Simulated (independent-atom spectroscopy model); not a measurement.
# X-ray reflectivity of Co / GaAs

Simulated: specular X-ray reflectivity by Parratt recursion with Névot-Croce roughness and Henke factors; no beam divergence or background; θ is the grazing angle of incidence, not 2θ. Photon energy 8047.8 eV; layers from the top.

```csv
layer,density (g/cm³),thickness (nm),roughness of its top (nm)
Co,8.64,26.5,0.7
GaAs,5.32,substrate,0.45
```

| θ (°) | log₁₀ R |
| --- | --- |
| 0.09 | -0.03 |
| 0.13 | -0.05 |
| 0.17 | -0.06 |
| 0.21 | -0.08 |
| 0.25 | -0.11 |
| 0.29 | -0.14 |
| 0.33 | -0.20 |
| 0.37 | -0.32 |
| 0.41 | -0.68 |
| 0.45 | -0.96 |
| 0.49 | -1.29 |
| 0.53 | -1.60 |
| 0.57 | -1.56 |
| 0.61 | -1.91 |
| 0.65 | -2.21 |
| 0.69 | -2.05 |
| 0.73 | -2.23 |
| 0.77 | -2.73 |
| 0.81 | -2.59 |
| 0.85 | -2.50 |
| 0.89 | -2.85 |
| 0.93 | -3.28 |
| 0.97 | -2.95 |
| 1.01 | -2.94 |
| 1.05 | -3.39 |
| 1.09 | -3.71 |
| 1.13 | -3.31 |
| 1.17 | -3.35 |
| 1.21 | -3.88 |
| 1.25 | -4.13 |
| 1.29 | -3.67 |
| 1.33 | -3.72 |
| 1.37 | -4.32 |
| 1.41 | -4.56 |
| 1.45 | -4.03 |
| 1.49 | -4.08 |
| 1.53 | -4.72 |
| 1.57 | -5.02 |
| 1.61 | -4.39 |
| 1.65 | -4.41 |

The reflectivity stays below one half from 0.37° on. Away from its ends the grid shows 8 minima deeper than 0.02 in log₁₀ R, and log₁₀ R is -4.4 at 1.65°.
